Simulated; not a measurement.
An input:

```yaml
crystal:
  lattice:
    - [14.0, 0.0, 0.0]
    - [0.0, 14.4, 0.0]
    - [0.0, 0.0, 14.8]
  atoms:
    - { symbol: Cm, position: [0.5, 0.5, 0.5], spin: 8.0 }
  symmetry: { detect: false, time_reversal: true }
hamiltonian:
  xc: lda
  pseudopotentials:
    kind: paw
    paw:
      Cm: "pseudopotentials/Cm.paw"
basis:
  ecutwfc: 420
  fft_grid_basis: typed
kpoints:
  mp_grid: { grid: [1, 1, 1], shift: [0, 0, 0] }
magnetization:
  spin_polarized: true
scf:
  occupations: { method: fermi_dirac, width: 0.01 }
```

and its output:

```
Warning: the record states the generating functional pbe (its physics header spells it `PBE`), which answers neither for hamiltonian.xc's functional nor for the lda family's — results may be inconsistent (PPs are generated against a specific XC)
Engine: dft, aarch64-unknown-linux-gnu
Pseudopotentials: kind: paw
Pseudopotential: Cm, paw, valence charge 18, recommended cutoff 420 eV (normal) 
Functional definition: SPW92
  exchange = slater_x
  correlation = pw_c
Crystal: 1 atoms, lattice volume = 2983.680 Å³
Basis set: ecut = 420 eV, 58327 PW (Γ)
Bands: 17, of which v1, the nominal top of the filled ones, is band 9 counted from 1 (8 counted from 0)
Symmetry: 1 space group operations
k-points: 1
Non-local potential: Cm, projectors of the file, l = 0: 3, l = 1: 2, l = 2: 2, l = 3: 3
PAW form: soft (Blöchl's): semilocal exchange-correlation on the pseudo side does not see the compensation charge
PAW frozen core: Cm, regenerated for the run's functional, and the local potential with it (the file was generated under x = pbe(κ = 0.804, μ = 0.2195149727645171), c = pbe(β = 0.06672455060314922))
PAW one-centre angular grid: Cm, 590 points (default); XC on 64 Gauss nodes
Initial density: superposition of atomic densities (neutral atoms: chi_scale 0, normalization atom)
Starting moments: Σ|m| = 8 μB on 1 of 1 site
Initial wavefunctions: pseudopotential atomic-orbital guess
Functional: x = slater, c = lda
iter 1 solved again at ethr=2.07e-3 eV; its pass at ethr=3.10e-3 eV (dr2=3.73e-1 eV) is discarded
SCF iter   1: F=—  HF=-15776.798896 eV  |F-HF|=—  |Δ(HF+E_count)|=         —  Δρ=1.84e-3 (↑1.71e-3 ↓1.84e-3)  dr2=3.73e-1  dr2_m=7.60e-3  M=7.412 μB ∫|m|=7.413 μB  β_m=0.30  ethr=2.07e-3  ⟨swp⟩=1.0  Hψ=442  notcnv=0
Mixer restart at iter 1: flushing history
automatic band count: the SCF goes on with 21 bands, as 17 were too few: the levels above may hold too much charge
spin=Collinear: Resta preconditioning applied to the charge; magnetization (m = ρ↑ − ρ↓) channel mixes plain (no charge-response kernel on spin).
SCF iter   2: F=—  HF=-15776.914496 eV  |F-HF|=—  |Δ(HF+E_count)|=   1.16e-1  Δρ=1.31e-3 (↑3.88e-4 ↓1.31e-3)  dr2=6.16e-2  dr2_m=1.15e-2  M=7.374 μB ∫|m|=7.375 μB  β_m=0.40  ethr=2.07e-3  ⟨swp⟩=3.5  Hψ=83  notcnv=0
SCF iter   3: F=—  HF=-15777.062013 eV  |F-HF|=—  |Δ(HF+E_count)|=   1.48e-1  Δρ=1.23e-3 (↑5.01e-4 ↓1.23e-3)  dr2=1.83e-2  dr2_m=1.93e-2  M=7.244 μB ∫|m|=7.244 μB  β_m=0.70  ethr=3.42e-4  ⟨swp⟩=3.0  Hψ=100  notcnv=0
SCF iter   4: F=—  HF=-15777.141106 eV  |F-HF|=—  |Δ(HF+E_count)|=   7.91e-2  Δρ=1.34e-3 (↑4.35e-4 ↓1.34e-3)  dr2=3.16e-2  dr2_m=1.92e-2  M=7.124 μB ∫|m|=7.124 μB  β_m=0.08  ethr=1.01e-4  ⟨swp⟩=2.5  Hψ=67  notcnv=0
SCF iter   5: F=—  HF=-15777.185451 eV  |F-HF|=—  |Δ(HF+E_count)|=   4.43e-2  Δρ=6.37e-4 (↑6.37e-4 ↓6.07e-4)  dr2=6.53e-3  dr2_m=8.14e-3  M=7.135 μB ∫|m|=7.137 μB  β_m=0.11  ethr=1.01e-4  ⟨swp⟩=2.0  Hψ=84  notcnv=0
...
SCF iter   5: F=—  HF=-15777.534458 eV  |F-HF|=—  |Δ(HF+E_count)|=   3.15e-6  Δρ=1.98e-5 (↑3.59e-6 ↓1.98e-5)  dr2=8.46e-6  dr2_m=2.46e-6  M=6.104 μB ∫|m|=6.148 μB  ethr=1.04e-6  ⟨swp⟩=3.0  Hψ=154  notcnv=0
SCF iter   6: F=—  HF=-15777.534463 eV  |F-HF|=—  |Δ(HF+E_count)|=   5.05e-6  Δρ=3.76e-6 (↑2.40e-6 ↓3.76e-6)  dr2=5.95e-7  dr2_m=9.18e-8  M=6.103 μB ∫|m|=6.147 μB  ethr=4.70e-8  ⟨swp⟩=4.5  Hψ=185  notcnv=0
SCF iter   7: F=—  HF=-15777.534464 eV  |F-HF|=—  |Δ(HF+E_count)|=   1.48e-6  Δρ=2.56e-6 (↑9.86e-7 ↓2.56e-6)  dr2=9.28e-8  dr2_m=6.32e-8  M=6.104 μB ∫|m|=6.148 μB  ethr=5.56e-10  ⟨swp⟩=3.0  Hψ=139  notcnv=0
SCF iter   8: F=—  HF=-15777.534464 eV  |F-HF|=—  |Δ(HF+E_count)|=   1.87e-7  Δρ=4.78e-6 (↑7.29e-7 ↓4.78e-6)  dr2=4.28e-7  dr2_m=1.55e-7  M=6.104 μB ∫|m|=6.148 μB  ethr=5.15e-10  ⟨swp⟩=1.0  Hψ=114  notcnv=0
SCF iter   9: F=—  HF=-15777.534465 eV  |F-HF|=—  |Δ(HF+E_count)|=   1.20e-7  Δρ=3.39e-6 (↑9.60e-7 ↓3.39e-6)  dr2=4.34e-7  dr2_m=7.94e-8  M=6.104 μB ∫|m|=6.148 μB  ethr=5.15e-10  ⟨swp⟩=2.0  Hψ=124  notcnv=0
SCF iter  10: F=—  HF=-15777.534465 eV  |F-HF|=—  |Δ(HF+E_count)|=   1.64e-7  Δρ=2.05e-6 (↑6.51e-7 ↓2.05e-6)  dr2=1.22e-7  dr2_m=3.64e-8  M=6.104 μB ∫|m|=6.148 μB  ethr=5.15e-10  ⟨swp⟩=1.0  Hψ=115  notcnv=0
SCF iter  11: F=—  HF=-15777.534465 eV  |F-HF|=—  |Δ(HF+E_count)|=   4.36e-8  Δρ=4.36e-6 (↑1.13e-6 ↓4.36e-6)  dr2=6.30e-7  dr2_m=1.32e-7  M=6.103 μB ∫|m|=6.147 μB  ethr=5.15e-10  ⟨swp⟩=1.0  Hψ=107  notcnv=0
SCF iter  12: F=-15777.534465 eV  HF=-15777.534465 eV  |F-HF|=4.98e-9  |Δ(HF+E_count)|=   4.01e-8  Δρ=2.98e-7 (↑2.98e-7 ↓2.34e-7)  dr2=5.11e-9  dr2_m=5.51e-10  M=6.104 μB ∫|m|=6.148 μB  ethr=5.15e-10  ⟨swp⟩=1.0  Hψ=110  notcnv=0
SCF iter  13: F=-15777.534465 eV  HF=-15777.534465 eV  |F-HF|=4.82e-9  |Δ(HF+E_count)|=  7.64e-11  Δρ=2.93e-7 (↑2.93e-7 ↓2.32e-7)  dr2=4.97e-9  dr2_m=5.43e-10  M=6.104 μB ∫|m|=6.148 μB  ethr=2.84e-11  ⟨swp⟩=1.0  Hψ=149  notcnv=0
SCF 2 converged in 13 iterations: F = -15777.534465 eV  dr2 = 4.97e-9
iteration 47: an SCF from beside this close, where the free energy lies 0.0094 eV over it, led to a lower state, with a moment of 6.10 μB
iteration 13: the least curvature of the free energy that was read at this close is 0.000 (0.015 in the run's own bands): near zero (its residual is 0.007), and the free energy falls along no way that was tried (none was if the reading's last walks met no value under 0.05)
The result is that of the SCF that stage 1 started: 0.00019 eV lower in free energy than the state whose close was followed first; 47 iterations were spent on what was left
SCF converged after 13 iterations
Stability not told: the SCF's own minimisation came to no verdict on its close; the lowest value that the minimisation read is 1.0e-2 (residual 1.4e-2): no lower mode is shown, and none is ruled out
Magnetization: 6.1039 μB (12.0519 up, 5.9481 down)
Absolute magnetization: 6.1479 μB (∫|ρ↑−ρ↓|)
Spin contamination: 0.0095 ħ² per cell (⟨S²⟩ above its minimum at these occupations)
Per-site moments (μB) at R_I (Å): [(6.103937832667104, 5.775)]
Free energy (F): -15777.534465 eV
Harris-Foulkes:  -15777.534465 eV  (|F-HF|=4.82e-9)
Internal energy: -15777.517152 eV  (E = F + TS)
E sigma→0 (E₀):  -15777.525808 eV
Entropy (-TS):   -0.017313 eV (-17.313 meV/atom)
Fermi energy:    -1.399661 eV
--- Per-component energies (eV) ---
  E_band       = -282.788528
  E_kinetic    = 346.112435
  E_local      = -4863.907537  (includes V_loc(G=0)·N_el)
  E_nonlocal   = 828.978798
  E_hartree    = 2051.491378
  E_xc         = -161.320122
  E_vxc        = -174.800144  (∫ρ·V_xc dr)
  E_paw        = -13519.833069  (= ΣΔE_a)
  E_vpaw       = -522.159419  (= ΣTr[D̂ρ^β])
  E_aug_tail   = 0.000002  (compensation charges beyond the density's cutoff)
  E_ewald      = -459.388518
  E_core_change = 0.349482  (= ΣΔE_core)
  E_smearing   = -0.017313  (= −TS)
  E_closure    = 0.000000  (closes the sum)
  Σ components = -15777.534465   (vs F -15777.534465, Δ=0.00e0)
--- Band table (eV) ---
  k-point 0 ↑: bands = ["-53.7301", "-24.2545", "-24.2449", "-24.2318", "-4.4480", "-4.4458", "-4.4013", "-4.3866", "-4.3607", "-4.1801", "-4.1026", "-4.0641", "-1.3682", "-1.3538", "-1.3166", "-1.3147", "-1.2849", "-0.8194", "-0.8143", "-0.8140", "-0.0479"]
  k-point 0 ↓: bands = ["-50.7392", "-22.0352", "-22.0329", "-22.0303", "-3.7049", "-1.4005", "-1.3956", "-1.3588", "-1.3519", "-1.2590", "-1.2477", "-1.2202", "-0.7338", "-0.7330", "-0.7274", "-0.7252", "-0.7202", "-0.7201", "-0.7147", "-0.7084", "-0.0253"]
```

Command:

```sh
dft run input.yaml --threads 4 --pin off --max-ram 8192MiB --backend cpu --events-out ev --progress --plain --runs-dir out
```

On 4 threads of Arm Neoverse V2 (shared host) this took about 160 s of wall time and 610 s of CPU time, with 1.4 GiB at the peak.

With an open f shell the SCF can settle in more than one state.
